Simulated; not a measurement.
Formation energies at 0 K from plane-wave PAW PBE, against the elements in the same set-up, with no fitted corrections:

```json
[
 {"phase": "LaPt3, Cu3Au type", "ΔH_f (eV/atom)": "-0.828"},
 {"phase": "LaPt2, cubic Laves (MgCu2 type)", "ΔH_f (eV/atom)": "-1.073"},
 {"phase": "LaPt5, P6/mmm (La on 1a, Pt on 2c, Pt on 3g)", "ΔH_f (eV/atom)": "-0.759"}
]
```

**Question.** Is LaPt5, P6/mmm (La on 1a, Pt on 2c, Pt on 3g) stable against these phases and the elements?

**Answer.** The lowest competing mixture is 0.67 LaPt3 + 0.33 Pt (fractions of atoms) at -0.552 eV/atom, so it lies 207 meV/atom below it and is stable within this set. The full set behind this holds at least three quarters of the ordered compounds of these elements in the selection from the Crystallography Open Database that was checked; others could change the result.

Standing as an ambient phase not checked: LaPt5, P6/mmm (La on 1a, Pt on 2c, Pt on 3g); LaPt3, Cu3Au type; LaPt2, cubic Laves (MgCu2 type). All cells were relaxed under the symmetry of their starts (and spin orders); stability against distortions was not tested throughout. Rows with no word on spin ran without spin polarisation. Spin–orbit coupling is left out wherever it is not named.

Potentials: the later of the program's two PAW sets.

Formation energies count from the lowest solids of the elements computed at the same level, not from gases.
